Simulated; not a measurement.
Relaxed-ion elastic tensor of Mg (9R (Sm type), space group No. 166) in GPa (Voigt order), plane-wave PAW LDA; density 1.86 g/cm³, 21.65 Å³ per atom.

```
      1     2     3     4     5     6
-  ----  ----  ----  ----  ----  ----
1  66.9  28.3  23.2  -0.1   0.0   0.0
2  28.3  66.9  23.2   0.1   0.0   0.0
3  23.2  23.2  72.9   0.0   0.0   0.0
4  -0.1   0.1   0.0  20.3   0.0   0.0
5   0.0   0.0   0.0   0.0  20.3  -0.1
6   0.0   0.0   0.0   0.0  -0.1  19.3
```

Question: Is the crystal mechanically stable?

Answer: Yes: the smallest eigenvalue of C is 19.3 GPa.

Question: Work out the Voigt, Reuss and Hill averages.

Answer: K_V = 39.6, K_R = 39.6, K_H = 39.6; G_V = 20.8, G_R = 20.6, G_H = 20.7 GPa.

Question: Give Young's modulus, Poisson's ratio, Pugh's ratio and the universal anisotropy index.

Answer: E = 9KG/(3K + G) = 52.9 GPa; ν = 0.28; K/G = 1.91 (ductile by the Pugh limit of 1.75); A_U = 5G_V/G_R + K_V/K_R − 6 = 0.04.

Question: Estimate the sound speeds and the Debye temperature.

Answer: v_l = √((K + 4G/3)/ρ) = 6000 m/s, v_t = √(G/ρ) = 3330 m/s, mean 3710 m/s; Θ = (h/k)(3n/4πV)^(1/3) v_m = 397 K.

Question: How much does each axis shrink under pressure?

Answer: Linear compressibilities β_i = Σ_j S_ij (j = 1 to 3): x 8.5, y 8.5, z 8.3 per TPa.

Space group R-3m (9R (Sm type)). The first step of the workflow began from a Materials Project structure, measured or hypothetical; the Crystallography Open Database copy checked does not list it. It is not the phase usual at ambient conditions (space group No. 194). The cell was relaxed with LDA under the symmetry of its start; whether a distortion lowers the energy is not shown. As this level gives no gap, shear constants depend on the k-mesh and smearing (Fermi–Dirac, 0.1 eV here).

Potentials: the earlier of the program's two PAW sets. The files were generated under PBE; for other functionals the program regenerates the frozen cores, and for LDA and PBEsol the local potential too.
